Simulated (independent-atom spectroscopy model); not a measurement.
**X-ray reflectivity of Co / CdTe / Au / SrTiO₃**

Simulated: specular X-ray reflectivity by Parratt recursion with Névot-Croce roughness and Henke factors; no beam divergence or background; θ is the grazing angle of incidence, not 2θ. Photon energy 8047.8 eV; layers from the top.

| layer | density (g/cm³) | thickness (nm) | roughness of its top (nm) |
| --- | --- | --- | --- |
| Co | 8.78 | 10.2 | 0.63 |
| CdTe | 5.79 | 6.73 | 0.18 |
| Au | 17.96 | 29.5 | 0.12 |
| SrTiO₃ | 5.12 | substrate | 0.66 |

```tsv
θ (°)	log₁₀ R
0.07	-0.02
0.09	-0.03
0.11	-0.04
0.13	-0.05
0.15	-0.05
0.17	-0.06
0.19	-0.07
0.21	-0.08
0.23	-0.09
0.25	-0.11
0.27	-0.12
0.29	-0.14
0.31	-0.17
0.33	-0.20
0.35	-0.26
0.37	-0.37
0.39	-0.63
0.41	-1.02
0.43	-0.55
0.45	-0.39
0.47	-0.41
0.49	-0.51
0.51	-0.74
0.53	-1.17
0.55	-1.65
0.57	-1.44
0.59	-1.24
0.61	-1.27
0.63	-1.24
0.65	-1.24
0.67	-1.51
0.69	-1.94
0.71	-2.10
0.73	-2.50
0.75	-3.03
0.77	-2.25
0.79	-2.11
0.81	-2.20
0.83	-2.01
0.85	-1.80
0.87	-1.81
0.89	-2.06
0.91	-2.45
0.93	-2.62
0.95	-2.62
0.97	-2.70
0.99	-2.65
1.01	-2.55
1.03	-2.60
1.05	-2.66
```

The reflectivity stays below one half from 0.37° on. Away from its ends the grid shows 6 minima deeper than 0.02 in log₁₀ R, and log₁₀ R is -2.7 at 1.05°.
